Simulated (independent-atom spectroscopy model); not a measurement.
Calculated thin-foil intensities (RBEB ionisation, xraylib yields and rates) for an ideal detector. Only a fixed set of main lines is modelled (Kα, Kβ; from Sc Lℓ, Lη, Lα, Lβ1-4,6,15, Lγ1-3; from Gd Mα and Mβ, which are rough), and Siegbahn partners within 80 eV are merged at their weighted mean. Lines under 0.5 % are left out. Conditions: 60 keV beam, spectrum up to 10 keV.

Question: Which composition gives this spectrum?

| energy (keV) | relative intensity |
| --- | --- |
| 1.902 | 2.1 |
| 1.996 | 0.61 |
| 2.166 | 54.9 |
| 2.257 | 19.7 |
| 2.329 | 4.4 |
| 2.367 | 1.3 |
| 2.664 | 0.66 |
| 3.188 | 3.8 |
| 3.437 | 1.2 |
| 3.604 | 100.0 |
| 3.844 | 43.3 |
| 3.915 | 16.5 |
| 3.980 | 0.78 |
| 4.101 | 12.6 |
| 4.349 | 5.6 |
| 4.600 | 3.3 |

In this model the signal per atom, relative to the largest, is 1.00 for the peak at 2.166, 0.910 for the peak at 3.604.

A. Nb₂Sb
B. Nb₃Sb
C. NbSb₂
D. Nb₅Sb₄

Answer: C. Assignments: 1.902 Nb Lℓ, 1.996 Nb Lη, 2.166 Nb Lα1,2, 2.257 Nb Lβ1, 2.329 Nb Lβ3,4, 2.367 Nb Lβ2,15, 2.664 Nb Lγ2,3, 3.188 Sb Lℓ, 3.437 Sb Lη, 3.604 Sb Lα1,2, 3.844 Sb Lβ1, 3.915 Sb Lβ3,4, 3.980 Sb Lβ6, 4.101 Sb Lβ2,15, 4.349 Sb Lγ1, 4.600 Sb Lγ2,3. Intensity over signal per atom gives Nb 54.9/1.00 ≈ 55, Sb 100.0/0.910 ≈ 110, in the ratio 1 : 2.
